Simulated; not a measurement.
TiGa (L1₀ or tetragonal B2, P4/mmm), the unnamed program at the PBE level (PAW), all energies at zero smearing, with the estimated change up to a 700 eV cutoff added, with one set of potentials and settings (totals compare only within such a set). Cell of 2 atoms (1 Ti, 1 Ga): -6283.625 eV.

```tsv
element	reference phase	E (eV/atom)
Ti	P6/mmm, 3 atoms in the cell	-2499.6739
Ga	Cmce, 4 atoms in the cell	-3783.0209
```

Formation energy per atom, worked out: (-6283.625 − 1×(-2499.6739) − 1×(-3783.0209))/2 = -0.465 eV/atom (-45 kJ per mol of atoms), at 0 K, without zero-point energy or fitted corrections.

The workflow started from a Materials Project entry (that database holds measured and hypothetical structures alike); the Crystallography Open Database copy checked does not list it. With Ti and Ga taken as one species the cell has the higher symmetry Fm-3m, so it may be an ordered model of a mixed-site phase. Whether it is the stable phase at ambient conditions was not checked. The cell was relaxed with PBE under the symmetry of its start; its stability against distortions is not shown here. The run is not spin-polarised. The references are the lowest solids computed at this level, not always the standard phases.

Potentials: the later of the program's two PAW sets.
